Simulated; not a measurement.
CsSnBr₃ (cubic perovskite)

```
CELL_PARAMETERS angstrom
      5.76446     0.00000     0.00000
      0.00000     5.76446     0.00000
      0.00000     0.00000     5.76446
ATOMIC_POSITIONS crystal
  Cs 0.00000 0.00000 0.00000
  Sn 0.50000 0.50000 0.50000
  Br 0.00000 0.50000 0.50000
  Br 0.50000 0.50000 0.00000
  Br 0.50000 0.00000 0.50000
```

In this cell atom 5 (Br, nearest neighbour Sn at 2.882 Å; its periodic images, 5.8 Å or more away, move with it) is moved by s towards the nearest neighbour, unit vector (0.000, 1.000, 0.000); all other atoms and the cell stay fixed.

These are PBEsol (plane waves to 420 eV, PAW, scalar-relativistic) values and carry that method's errors. k mesh 5×5×5 (Γ-centred), Fermi-Dirac smearing 0.05 eV. Energies are smeared free energies. On this mesh the relaxed cell isn't quite at rest: it carries a pressure of -0.1 GPa (compression positive) at the zero of the scan. CsSnBr3 was placed on the cubic-perovskite prototype; in this space group it isn't among the measured cells at hand, so whether it has been observed is unchecked. CsSnBr3 was relaxed with its symmetry unable to fall. The PAW data are the program's earlier set. The zero of ΔE is the undisplaced structure.

Successive frames, forces in eV/Å:

```json
[
 {"frame": "s = 0.000 Å", "ΔE (eV/cell)": "0.000", "F on Cs1": "(0.000, 0.000, 0.000)", "F on Sn2": "(0.000, 0.000, 0.000)", "F on Br3": "(0.000, 0.000, 0.000)", "F on Br4": "(0.000, 0.000, 0.000)", "F on Br5": "(0.000, 0.000, 0.000)"},
 {"frame": "s = 0.116 Å", "ΔE (eV/cell)": "0.010", "F on Cs1": "(0.000, 0.008, 0.000)", "F on Sn2": "(0.000, 0.120, 0.000)", "F on Br3": "(0.000, 0.026, 0.000)", "F on Br4": "(0.000, 0.026, 0.000)", "F on Br5": "(0.000, -0.181, 0.000)"},
 {"frame": "s = 0.232 Å", "ΔE (eV/cell)": "0.049", "F on Cs1": "(0.000, 0.014, 0.000)", "F on Sn2": "(0.000, 0.422, 0.000)", "F on Br3": "(0.000, 0.053, 0.000)", "F on Br4": "(0.000, 0.053, 0.000)", "F on Br5": "(0.000, -0.542, 0.000)"},
 {"frame": "s = 0.348 Å", "ΔE (eV/cell)": "0.149", "F on Cs1": "(0.000, 0.017, 0.000)", "F on Sn2": "(0.000, 1.075, 0.000)", "F on Br3": "(0.000, 0.079, 0.000)", "F on Br4": "(0.000, 0.079, 0.000)", "F on Br5": "(0.000, -1.250, 0.000)"}
]
```

Question: What are the energy and the forces in the next frame, s = 0.464 Å?

Answer: ΔE (eV/cell) = 0.359.

```
atom     Fx      Fy     Fz
----  -----  ------  -----
Cs1   0.000   0.017  0.000
Sn2   0.000   2.261  0.000
Br3   0.000   0.105  0.000
Br4   0.000   0.105  0.000
Br5   0.000  -2.489  0.000
```

(For displaced atoms, the force is minus the slope of the energy, and its curvature is a force constant, which sets phonon frequencies.)
